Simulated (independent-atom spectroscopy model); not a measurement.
# X-ray reflectivity of In / SrTiO₃ / Al / Si

Model calculation of the specular X-ray reflectivity by Parratt recursion with Névot-Croce roughness and Henke factors; no beam divergence or background; θ is the grazing angle of incidence, not 2θ. Photon energy 10000 eV; layers from the top.

| layer | density (g/cm³) | thickness (nm) | roughness of its top (nm) |
| --- | --- | --- | --- |
| In | 7.14 | 1.92 | 0.55 |
| SrTiO₃ | 4.87 | 25.7 | 0.39 |
| Al | 2.55 | 1.62 | 0.22 |
| Si | 2.33 | substrate | 0.54 |

```
θ (°)  log₁₀ R
 0.08    -0.02
 0.11    -0.02
 0.14    -0.03
 0.17    -0.04
  0.2    -0.06
 0.23    -0.10
 0.26    -0.45
 0.29    -0.96
 0.32    -1.02
 0.35    -1.85
 0.38    -1.48
 0.41    -1.53
 0.44    -2.11
 0.47    -2.11
  0.5    -1.88
 0.53    -2.10
 0.56    -2.62
 0.59    -2.40
 0.62    -2.25
 0.65    -2.49
 0.68    -2.94
 0.71    -2.74
 0.74    -2.58
 0.77    -2.78
  0.8    -3.22
 0.83    -3.09
 0.86    -2.90
 0.89    -3.04
 0.92    -3.48
 0.95    -3.48
 0.98    -3.22
 1.01    -3.28
 1.04    -3.69
 1.07    -3.91
  1.1    -3.57
 1.13    -3.54
 1.16    -3.89
 1.19    -4.38
 1.22    -3.97
 1.25    -3.82
 1.28    -4.08
 1.31    -4.79
 1.34    -4.47
 1.37    -4.15
  1.4    -4.29
 1.43    -5.01
 1.46    -5.15
 1.49    -4.54
 1.52    -4.55
 1.55    -5.10
 1.58    -6.31
 1.61    -4.99
 1.64    -4.84
 1.67    -5.22
  1.7    -6.49
 1.73    -5.43
 1.76    -5.17
 1.79    -5.41
 1.82    -6.01
 1.85    -5.67
```

The reflectivity stays below one half from 0.26° on. Away from its ends the grid shows 13 minima deeper than 0.02 in log₁₀ R, and log₁₀ R is -5.7 at 1.85°.
